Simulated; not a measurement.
RuP2 (space group Pnnm)

```xyz
12
Lattice="10.1537 0.0000 0.0000 5.0768 5.8388 0.0000 0.0000 0.0000 2.8501" Properties=species:S:1:pos:R:3 pbc="T T T"
P     11.8660     5.0906     1.4251
P      6.7891     5.0906     1.4251
P      3.3646     0.7481     1.4251
P      8.4414     0.7481     1.4251
P      4.2507     3.6675     0.0000
P      9.3275     3.6675     0.0000
P     10.9798     2.1713     0.0000
P      5.9030     2.1713     0.0000
Ru     2.5384     2.9194     1.4251
Ru     7.6153     2.9194     1.4251
Ru     0.0000     0.0000     0.0000
Ru     5.0768     0.0000     0.0000
```

A phonon eigenvector at S = (0.5, 0.5, 0.0) is frozen into this cell: atom i moves by Q times the vector below, so Q is the largest atomic displacement, in Å. The cell is held. It is one choice among 2 degenerate patterns. (q is in reciprocal vectors of the primitive cell; the cell shown is doubled to hold the pattern.)

```json
[
 {"atom": "P1", "x": "-0.153", "y": "-0.139", "z": "0.000"},
 {"atom": "P2", "x": "0.153", "y": "0.139", "z": "0.000"},
 {"atom": "P3", "x": "0.153", "y": "0.139", "z": "0.000"},
 {"atom": "P4", "x": "-0.153", "y": "-0.139", "z": "0.000"},
 {"atom": "P5", "x": "-0.734", "y": "-0.680", "z": "0.000"},
 {"atom": "P6", "x": "0.734", "y": "0.680", "z": "0.000"},
 {"atom": "P7", "x": "0.734", "y": "0.680", "z": "0.000"},
 {"atom": "P8", "x": "-0.734", "y": "-0.680", "z": "0.000"}
]
```

Atoms not listed stay in place.

Calculation: LDA (plane waves to 420 eV, PAW, scalar-relativistic). k mesh 6×6×12 (Γ-centred), Fermi-Dirac smearing 0.05 eV. Energies are smeared free energies. As the smearing reaches across the gap at some points, energies and forces of such displacements shift with the k mesh and the smearing. RuP2 is run without spin polarisation. RuP2 was relaxed with its symmetry unable to fall. ΔE is measured from the undisplaced structure.

| Q (Å) | ΔE (eV/cell) |
|---|---|
| -0.280 | 4.081 |
| -0.187 | 1.785 |
| -0.093 | 0.441 |
| 0.000 | 0.000 |
| 0.093 | 0.441 |
| 0.187 | 1.785 |
| 0.280 | 4.081 |

Q: Which DFPT wavenumber at S = (0.5, 0.5, 0.0) belongs to this mode?
A. 247 cm⁻¹
B. 156 cm⁻¹
C. 461 cm⁻¹

A: C, 461 cm⁻¹. The curvature of the scan gives 461 cm⁻¹

(A displaced cell: forces are minus the slopes of the energy, force constants its curvatures, and phonons follow from these.)
